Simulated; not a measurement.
ZrO₂:
```cif
data_O4Zr2
_chemical_formula_sum 'Zr2 O4'
_space_group_name_H-M_alt 'P42/nmc :1'
_space_group_IT_number 137
_space_group_name_Hall 'P 4n 2n -1n'
_cell_length_a 3.58447
_cell_length_b 3.58447
_cell_length_c 5.17879
_cell_angle_alpha 90.000
_cell_angle_beta 90.000
_cell_angle_gamma 90.000
loop_
_space_group_symop_operation_xyz
  'x, y, z'
  '-y+1/2, x+1/2, z+1/2'
  '-x, -y, z'
  'y+1/2, -x+1/2, z+1/2'
  'x+1/2, -y+1/2, -z+1/2'
  '-y, -x, -z'
  '-x+1/2, y+1/2, -z+1/2'
  'y, x, -z'
  '-x+1/2, -y+1/2, -z+1/2'
  'y, -x, -z'
  'x+1/2, y+1/2, -z+1/2'
  '-y, x, -z'
  '-x, y, z'
  'y+1/2, x+1/2, z+1/2'
  'x, -y, z'
  '-y+1/2, -x+1/2, z+1/2'
loop_
_atom_site_label
_atom_site_type_symbol
_atom_site_symmetry_multiplicity
_atom_site_Wyckoff_symbol
_atom_site_fract_x
_atom_site_fract_y
_atom_site_fract_z
_atom_site_occupancy
Zr1 Zr 2 a 0.00000 0.00000 0.00000 1
O1 O 4 d 0.50000 0.00000 0.20115 1
```

Relaxed at zero pressure with PBEsol in a plane-wave PAW code.

Problem. The volume is raised by 9 % and shape and atoms relax at that volume. What pressure results, and how do the axes share the change?

Solution. -12.0 GPa; a 2.0 %, b 2.0 %, c 4.8 %; the energy rises by 42 meV/atom.

Problem. The gap sampled on the k-mesh is 4.02 eV before. And after?

Solution. 3.97 eV.

Problem. Give the new structure.

Solution. 
Space group P4₂/nmc, origin choice 1 (No. 137); a = 3.656 Å, b = 3.656 Å, c = 5.427 Å, α = 90.00°, β = 90.00°, γ = 90.00°

```
atom  site  symmetry       x       y       z
----  ----  --------  ------  ------  ------
Zr      2a      -4m2  0.0000  0.0000  0.0000
O       4d      2mm.  0.5000  0.0000  0.1808
```

The phase is kept; no other phase was compared at this pressure.

Space group P4_2/nmc. This is a known high-temperature phase of the composition, computed here at zero pressure and temperature. Symmetry was held in the PBEsol relaxation; whether a distortion lowers the energy is not shown. No spin polarisation was allowed. Scalar-relativistic: spin–orbit coupling is off unless named, which matters more the heavier the elements.

Potentials: the earlier of the program's two PAW sets. The files were generated under PBE; for other functionals the program regenerates the frozen cores, and for LDA and PBEsol the local potential too.
